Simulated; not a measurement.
The relaxed structure here is a generated cell of AlRu: the first start was made by placing the elements on the sites of a structure type, and the end was not matched to a known phase here, so it may be hypothetical.

A relaxed structure of AlRu. These are PBEsol (plane waves to 420 eV, PAW, scalar-relativistic) values and carry that method's errors.

```cif
data_Al6Ru6
_chemical_formula_sum 'Al6 Ru6'
_space_group_name_H-M_alt 'P 1'
_space_group_IT_number 1
_cell_length_a 4.22890
_cell_length_b 4.22890
_cell_length_c 11.72886
_cell_angle_alpha 90.000
_cell_angle_beta 90.000
_cell_angle_gamma 120.000
loop_
_space_group_symop_operation_xyz
  'x, y, z'
loop_
_atom_site_label
_atom_site_type_symbol
_atom_site_fract_x
_atom_site_fract_y
_atom_site_fract_z
_atom_site_occupancy
Al1 Al 0.00000 0.00000 0.94469 1
Al2 Al 0.00000 0.00000 0.44469 1
Al3 Al 0.33333 0.66667 0.16468 1
Al4 Al 0.66667 0.33333 0.66468 1
Al5 Al 0.33333 0.66667 0.75939 1
Al6 Al 0.66667 0.33333 0.25939 1
Ru1 Ru 0.00000 0.00000 0.17252 1
Ru2 Ru 0.00000 0.00000 0.67252 1
Ru3 Ru 0.33333 0.66667 0.36528 1
Ru4 Ru 0.66667 0.33333 0.86528 1
Ru5 Ru 0.33333 0.66667 0.96974 1
Ru6 Ru 0.66667 0.33333 0.46974 1
```

Question: Determine the symmetry and give the standard cell with its independent sites.

Answer: Space group P6₃mc (No. 186); a = 4.2289 Å, b = 4.2289 Å, c = 11.7289 Å, α = 90.00°, β = 90.00°, γ = 120.00°

```csv
atom,site,symmetry,x,y,z
Al,2a,3m.,0.0000,0.0000,0.4447
Al,2b,3m.,0.3333,0.6667,0.1647
Al,2b,3m.,0.6667,0.3333,0.2594
Ru,2a,3m.,0.0000,0.0000,0.1725
Ru,2b,3m.,0.3333,0.6667,0.3653
Ru,2b,3m.,0.6667,0.3333,0.4697
```

Question: Give the shortest distances between elements (the closest pairs, up to four, under 3.6 Å).

Answer: Al–Ru 2.29 Å; Al–Al 2.68 Å; Ru–Ru 2.73 Å.

The volume per atom is 15.14 Å³ and the band gap comes out as zero (metallic). The density of states at the Fermi level is about 0.75 states/eV/atom (0.05 eV Fermi–Dirac broadening, 10×10×4 k-mesh).

No spin polarisation in the result.

The run could not lose the symmetry of its start, so the end can be a saddle point.
